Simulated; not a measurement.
# BaNi₂P₂ at several levels of theory

One geometry, relaxed with PBE, and single points on it; plane waves with PAW potentials, scalar-relativistic unless the row names spin-orbit coupling. Collinear spin, which adds to the cost, in r2SCAN (no moment survived); no spin polarisation in PBE, LDA. Meshes are on the primitive cell of 5 atoms. Gaps are the least over mesh and band path; pressure is positive in compression. Smearing is Gaussian, 0.10 eV.

```xyz
5
Lattice="-1.9658 1.9658 5.9962 1.9658 -1.9658 5.9962 1.9658 1.9658 -5.9962" Properties=species:S:1:pos:R:3 pbc="T T T"
Ba    0.0000    0.0000    0.0000
Ni    0.0000    1.9658    2.9981
Ni    1.9658    0.0000    2.9981
P     0.0000    0.0000    7.8949
P     0.0000    0.0000    4.0975
```

```csv
level,cutoff (eV),k mesh,gap (eV),pressure (GPa),rough cost with bands (core-min)
PBE,420,12×12×12,0,0.0,3
```

What do r2SCAN, LDA give on the same cell?

```
 level cutoff (eV) k mesh gap (eV) pressure (GPa) rough cost with bands (core-min)
r2SCAN          500  12×12×12         0            -1.7                                14
   LDA          420  12×12×12         0            -7.2                                 3
```

Spin-orbit coupling is left out except in a row that names it, which matters for the bands of heavy elements. 

Hardware used for the timed runs behind this: 2 threads of Arm Neoverse V1. The hosts were shared, and the program was a development build.
